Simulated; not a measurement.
An input:

Input:
```yaml
crystal:
  lattice:
    - [4.85749, 0.0, 0.0]
    - [0.0, 3.21522, 0.0]
    - [0.0, 0.0, 4.95841]
  atoms:
    - { symbol: Pd, position: [0.25, 0.0, 0.812] }
    - { symbol: Pd, position: [0.75, 0.0, 0.188] }
    - { symbol: Te, position: [0.25, 0.5, 0.313] }
    - { symbol: Te, position: [0.75, 0.5, 0.687] }
kpoints:
  mp_grid: { grid: [5, 7, 5] }
basis: { xc_grid: 2 }
hamiltonian:
  xc: pbe
  pseudopotentials: { paw: { folder: ./paw }, kind: paw }
scf:
  occupations: { method: gaussian, width: 0.05 }
relax:
  f_tol: 0.02
  max_steps: 150
  cell: {}
output: { eigenvalues: true }
```

Question: How many symmetry operations and irreducible k-points will the run report?

Answer: 8 operations, 36 of 175 k-points.

Question: With a cutoff of 420 eV, how many plane waves at Γ?

Answer: 1523.

It took about 70 core-seconds (a rough figure) on shared server cores.

The input cell is orthorhombic (Pmma); it relaxed to space group P4/mmm (nearly CsCl type). The start of the workflow was typed in or built on a structure type; neither database checked (COD, Materials Project) lists it. COD files the formula under space group No. 194, so the relaxed cell is another polymorph or a model. Whether it is the stable phase at ambient conditions was not checked. The relaxed cell lies within 0.08 Å of space group Pm-3m (CsCl type). The PBE relaxation kept the symmetry operations of its start and gained more; stability against distortions is not shown here. No spin polarisation was allowed. Scalar-relativistic: spin–orbit coupling is off unless named, which matters more the heavier the elements.

Potentials: the earlier of the program's two PAW sets.

The program is a plane-wave DFT code.
